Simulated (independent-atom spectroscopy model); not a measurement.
# X-ray reflectivity of VO₂ / InP

Simulated: specular X-ray reflectivity by Parratt recursion with Névot-Croce roughness and Henke factors; no beam divergence or background; θ is the grazing angle of incidence, not 2θ. Photon energy 8047.8 eV; layers from the top.

| layer | density (g/cm³) | thickness (nm) | roughness of its top (nm) |
| --- | --- | --- | --- |
| VO₂ | 4.11 | 5.39 | 0.25 |
| InP | 4.81 | substrate | 0.5 |

```
θ (°)  log₁₀ R
  0.1    -0.02
 0.15    -0.03
  0.2    -0.05
 0.25    -0.09
  0.3    -0.35
 0.35    -1.08
  0.4    -1.53
 0.45    -1.87
  0.5    -2.12
 0.55    -2.32
  0.6    -2.48
 0.65    -2.60
  0.7    -2.71
 0.75    -2.81
  0.8    -2.91
 0.85    -3.01
  0.9    -3.12
 0.95    -3.23
    1    -3.34
 1.05    -3.46
  1.1    -3.58
 1.15    -3.69
  1.2    -3.80
 1.25    -3.89
  1.3    -3.97
 1.35    -4.04
  1.4    -4.09
 1.45    -4.14
  1.5    -4.18
 1.55    -4.23
  1.6    -4.28
 1.65    -4.33
  1.7    -4.39
 1.75    -4.46
  1.8    -4.53
 1.85    -4.60
  1.9    -4.68
 1.95    -4.75
    2    -4.82
 2.05    -4.88
  2.1    -4.94
 2.15    -4.99
  2.2    -5.03
 2.25    -5.07
  2.3    -5.11
 2.35    -5.15
  2.4    -5.19
 2.45    -5.23
  2.5    -5.28
 2.55    -5.33
  2.6    -5.38
 2.65    -5.44
  2.7    -5.49
 2.75    -5.55
  2.8    -5.60
 2.85    -5.65
  2.9    -5.70
 2.95    -5.75
    3    -5.79
 3.05    -5.83
```

The reflectivity stays below one half from 0.3° on. Away from its ends the grid shows no minima deeper than 0.02 in log₁₀ R, and log₁₀ R is -5.8 at 3.05°.
